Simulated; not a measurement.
CsCl: computed property card

CsCl:
```cif
data_ClCs
_chemical_formula_sum 'Cs1 Cl1'
_space_group_name_H-M_alt 'P 1'
_space_group_IT_number 1
_cell_length_a 4.95440
_cell_length_b 4.95440
_cell_length_c 4.95440
_cell_angle_alpha 60.000
_cell_angle_beta 60.000
_cell_angle_gamma 60.000
loop_
_space_group_symop_operation_xyz
  'x, y, z'
loop_
_atom_site_label
_atom_site_type_symbol
_atom_site_fract_x
_atom_site_fract_y
_atom_site_fract_z
_atom_site_occupancy
Cs1 Cs 0.00000 0.00000 0.00000 1
Cl1 Cl 0.50000 0.50000 0.50000 1
```

Space group Fm-3m (No. 225), rock salt; conventional cell a = b = c = 7.007 Å, α = β = γ = 90.00°.

Method: DFT-r²SCAN with PAW potentials. Geometry: relaxed at this level of theory. Other levels are named where they apply.

### Cell and energy

```yaml
volume_per_atom: 43.00 Å³
density: 3.25 g/cm³
Formation energy from the elements (no fitted shifts): -2.19 eV/atom
```

### Electronic structure

```yaml
band_gap: 5.48 eV (smallest direct gap 5.51 eV)
valence_band_maximum: at X
conduction_band_minimum: at Γ
electron_effective_mass: 0.42 mₑ (isotropic)
Electron effective mass with spin–orbit coupling: 0.42 mₑ (isotropic)
Hole effective mass with spin–orbit coupling: 1.4, 1.4, 11 mₑ (principal values)
HSE06 gap on the r²SCAN cell: 6.17 eV
Gap with spin–orbit coupling: 5.41 eV
```

### Mechanics

```yaml
Bulk modulus (Birch–Murnaghan fit): 14.3 GPa
Pressure derivative B′: 5.2
```

### Charges

```yaml
bader_charges: Cs +0.86, Cl -0.86 e
```

The first step of the workflow began from a Materials Project structure, measured or hypothetical; the Crystallography Open Database files this formula in space group No. 225, but the cells were not matched. It is not the phase usual at ambient conditions (space group No. 221). The r²SCAN relaxation kept the symmetry of its start; its stability against distortions is not shown here. The references are the lowest solids computed at this level, not always the standard phases (solids in place of the gases). Scalar-relativistic: spin–orbit coupling is off unless named, which matters more the heavier the elements.

Potentials: the later of the program's two PAW sets.
